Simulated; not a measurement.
PbO₂:
```cif
data_O4Pb2
_chemical_formula_sum 'Pb2 O4'
_space_group_name_H-M_alt 'P 1'
_space_group_IT_number 1
_cell_length_a 5.08153
_cell_length_b 5.08153
_cell_length_c 3.44358
_cell_angle_alpha 90.000
_cell_angle_beta 90.000
_cell_angle_gamma 90.000
loop_
_space_group_symop_operation_xyz
  'x, y, z'
loop_
_atom_site_label
_atom_site_type_symbol
_atom_site_fract_x
_atom_site_fract_y
_atom_site_fract_z
_atom_site_occupancy
Pb1 Pb 0.00000 0.00000 0.00000 1
Pb2 Pb 0.50000 0.50000 0.50000 1
O1 O 0.30795 0.30795 0.00000 1
O2 O 0.69205 0.69205 0.00000 1
O3 O 0.19205 0.80795 0.50000 1
O4 O 0.80795 0.19205 0.50000 1
```

This is the PBE-relaxed structure.

Task: All from PBE (plane waves, PAW), unless another level is named. Give the electronic character.

Result: metallic (no gap).

Task: What about the density of states at the Fermi level?

Result: 0.06 states/eV per atom (mean over ±0.08 eV).

Task: What about the formation energy from the elements (no fitted shifts)?

Result: -0.77 eV/atom.

Space group P4_2/mnm (rutile). Symmetry was held in the PBE relaxation; of distortions, only those at the zone centre were tested. The references are the lowest solids computed at this level, not always the standard phases (solids in place of the gases). Spin–orbit coupling is left out wherever it is not named.

Potentials: the later of the program's two PAW sets.
